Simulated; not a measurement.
Problem. Rb2S (anti-fluorite, Fm-3m) is relaxed with r²SCAN (plane waves, PAW). What lattice parameters of the conventional cell result?

Solution. a = 7.770 Å.

Problem. Is it a metal or does it have a gap at this level?

Solution. A gap of 2.36 eV, indirect.

The first step of the workflow began from a Materials Project structure, measured or hypothetical; the Crystallography Open Database files this formula in space group No. 225, but the cells were not matched. Whether it is the stable phase at ambient conditions was not checked. Symmetry was held in the r²SCAN relaxation; its stability against distortions is not shown here. Spin–orbit coupling is left out wherever it is not named.

Potentials: the later of the program's two PAW sets.
